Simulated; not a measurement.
MnPd:
```cif
data_Mn2Pd2
_chemical_formula_sum 'Mn2 Pd2'
_space_group_name_H-M_alt 'P 1'
_space_group_IT_number 1
_cell_length_a 3.88522
_cell_length_b 3.88522
_cell_length_c 3.66788
_cell_angle_alpha 90.000
_cell_angle_beta 90.000
_cell_angle_gamma 90.000
loop_
_space_group_symop_operation_xyz
  'x, y, z'
loop_
_atom_site_label
_atom_site_type_symbol
_atom_site_fract_x
_atom_site_fract_y
_atom_site_fract_z
_atom_site_occupancy
Mn1 Mn 0.00000 0.00000 0.00000 1
Pd1 Pd 0.50000 0.00000 0.50000 1
Mn2 Mn 0.50000 0.50000 0.00000 1
Pd2 Pd 0.00000 0.50000 0.50000 1
```
The run is spin-polarised; directions of the spins, atom by atom: ↑ 0 ↓ 0.

Relaxed with PBEsol.

Task: Tabulate the valence density and the electron localisation function along the shortest Mn–Mn contact (2.75 Å), DFT-PBEsol with PAW potentials.

Result: 

| distance from Mn (Å) | density (e/Å³) | ELF |
|---|---|---|
| 0.27 | 18.54 | 0.84 |
| 0.41 | 10.90 | 0.74 |
| 0.55 | 5.28 | 0.60 |
| 0.69 | 2.19 | 0.42 |
| 0.82 | 0.89 | 0.26 |
| 0.96 | 0.44 | 0.17 |
| 1.10 | 0.29 | 0.18 |
| 1.24 | 0.24 | 0.25 |
| 1.37 | 0.23 | 0.29 |
| 1.51 | 0.24 | 0.25 |
| 1.65 | 0.29 | 0.18 |
| 1.79 | 0.44 | 0.17 |
| 1.92 | 0.89 | 0.26 |
| 2.06 | 2.19 | 0.42 |
| 2.20 | 5.27 | 0.60 |
| 2.34 | 10.91 | 0.74 |
| 2.47 | 18.52 | 0.84 |

The density is the valence pseudo-density with augmentation charge, so density and ELF within about 1 Å of a nucleus are not all-electron values.

Space group P4/mmm (L1₀ or tetragonal B2). In the two-atom tetragonal cell, whose a is the 2.75 Å Mn–Mn contact (not the a of the doubled cell above), the axis ratio c/a = 1.34 departs by over 6 % from that of the usual cell of this phase: another minimum, or an error of the functional. The PBEsol relaxation kept the symmetry of its start, as lowered by the spin order; its stability against distortions is not shown here. Spin order of the final state: antiferromagnetic, chosen from 5 collinear starts compared on coarse meshes (ties went to the first, and starts can fall back to one state), not a proven ground state.

Potentials: the later of the program's two PAW sets.
